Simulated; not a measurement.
## Structure search: one RbSn candidate

These are results of an electronic-structure code, DFT PBE, scalar-relativistic, plane waves, PAW, not measurements. Cutoff 420 eV, Gaussian smearing, Γ-centred meshes. Cell and atoms relax on a converged mesh. In metals the finer mesh still leaves noise of several meV/atom or more. The steps can't lower the symmetry of their start. No spin polarisation.

The cell of RbSn is invented: ordered superstructure of bcc (Pm-3m, No. 221) (sublattice all; occupants of the shared sites, in ratio, Rb: 1, Sn: 1). Its size is a rough estimate.

```
Rb Sn
1.0
     4.85829    0.00000    0.00000
     0.00000    4.85829    0.00000
     0.00000    0.00000    4.85829
Rb Sn
1 1
Direct
  0.00000 0.00000 0.00000
  0.50000 0.50000 0.50000
```

Formation energies are uncorrected and refer to the elements' standard structures at the same level. The references include grey tin.

Question: What does it relax into?

Answer: The symmetry stays Pm-3m (No. 221). The end has the caesium chloride type. The volume per atom shrinks by 29.0 %, from 57.3 to 40.7 Å³. The shortest distance goes from 4.21 Å (Rb–Sn) to 3.75 Å (Rb–Sn). Conventional cell: a = 4.335 Å. Rb has 8 Sn at 3.75 Å and 6 Rb at 4.33 Å; Sn has 8 Rb at 3.75 Å and 6 Sn at 4.33 Å.

```xyz
2
Lattice="4.3345 0.0000 0.0000 0.0000 4.3345 0.0000 0.0000 0.0000 4.3345" Properties=species:S:1:pos:R:3 pbc="T T T"
Rb    0.0000    0.0000    0.0000
Sn    2.1673    2.1673    2.1673
```

Question: How does it come out in energy, and is it a metal?

Answer: The energy over the elements is +0.17 eV/atom and the gap on the 14×14×14 mesh of the 2-atom cell is 0 eV (a metal).

The separate elements lie lower, so it is unstable against them.

The last run used Gaussian smearing of 0.10 eV. A structure relaxed within its symmetry needn't be a true minimum.

Wall-clock times with 2 atoms in the input, where recorded: PBE single point, 2.6 s; PBE cell relaxation (2 runs), 35 s to 1.9 min each. They ran on one thread of Arm Neoverse N1. Launch command: `dft run input.yaml --threads 1 --pin off --max-ram 2048MiB --backend cpu --events-out ev --progress --plain --runs-dir out`. Each time covers all that its run computed. The hosts were shared with other jobs. The program was a development build.
